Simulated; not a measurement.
ZrSiO4:
```yaml
crystal:
  lattice:
    - [-3.30797, 3.30797, 2.98854]
    - [3.30797, -3.30797, 2.98854]
    - [3.30797, 3.30797, -2.98854]
  atoms:
    - { symbol: Zr, position: [0.00000, 0.00000, 0.00000] }
    - { symbol: Zr, position: [0.75000, 0.25000, 0.50000] }
    - { symbol: Si, position: [0.50000, 0.50000, 0.00000] }
    - { symbol: Si, position: [0.25000, 0.75000, 0.50000] }
    - { symbol: O, position: [0.13461, 0.31898, 0.81563] }
    - { symbol: O, position: [0.06898, 0.75335, 0.68437] }
    - { symbol: O, position: [0.50335, 0.31898, 0.18437] }
    - { symbol: O, position: [0.06898, 0.38461, 0.31563] }
    - { symbol: O, position: [0.61539, 0.93102, 0.68437] }
    - { symbol: O, position: [0.68102, 0.86539, 0.18437] }
    - { symbol: O, position: [0.24665, 0.93102, 0.31563] }
    - { symbol: O, position: [0.68102, 0.49665, 0.81563] }
```

Relaxed with PBEsol. Special points in fractions of this cell's reciprocal vectors: Γ (0.000, 0.000, 0.000); X (0.000, 0.000, 0.500); M (-0.500, 0.500, 0.500); Z (0.454, 0.454, -0.454); Z0 (-0.454, 0.546, 0.454); P (0.250, 0.250, 0.250); N (0.000, 0.500, 0.000).

**Question.** List the band energies nearest the valence-band maximum at these points for the unnamed program at the PBEsol with spin–orbit coupling level (PAW).

**Answer.** In eV from the valence-band maximum; about four levels below and three above (degenerate sets whole), none deeper than 8.9 eV; points with the same levels are listed once.

```tsv
k	below	above
Γ	-0.51 -0.51 0.00 0.00	4.95 4.95 5.34 5.34
X	-0.62 -0.62 -0.62 -0.62	4.75 4.75 4.75 4.75
M	-0.77 -0.77 -0.77 -0.77	5.49 5.49 5.49 5.49
Z	-0.74 -0.74 -0.73 -0.73	5.40 5.40 5.57 5.57
P	-0.50 -0.50 -0.49 -0.49	4.73 4.73 4.73 4.73
N	-0.26 -0.26 -0.18 -0.18	4.90 4.90 5.13 5.13
```

Space group I4_1/amd. The PBEsol relaxation kept the symmetry of its start. The run is not spin-polarised.

Potentials: the later of the program's two PAW sets.
